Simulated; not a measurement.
Sn (diamond), relaxed with r²SCAN+D4 (plane waves, PAW): a = b = c = 6.5452 Å, α = β = γ = 90.00°.

**Question.** The same phase is relaxed and computed with r²SCAN in the same code. What is the cell now?

**Answer.** a = 6.568 Å, b = 6.568 Å, c = 6.568 Å, α = 90.00°, β = 90.00°, γ = 90.00°.

Not the usual ambient phase: Sn, diamond. All cells were relaxed under the symmetry of their starts (and spin orders); stability against distortions was not tested throughout. Scalar-relativistic: spin–orbit coupling is off unless named, which matters more the heavier the elements.

Potentials: the earlier of the program's two PAW sets. The files were generated under PBE; for other functionals the program regenerates the frozen cores, and for LDA and PBEsol the local potential too.

The program is a plane-wave DFT code.
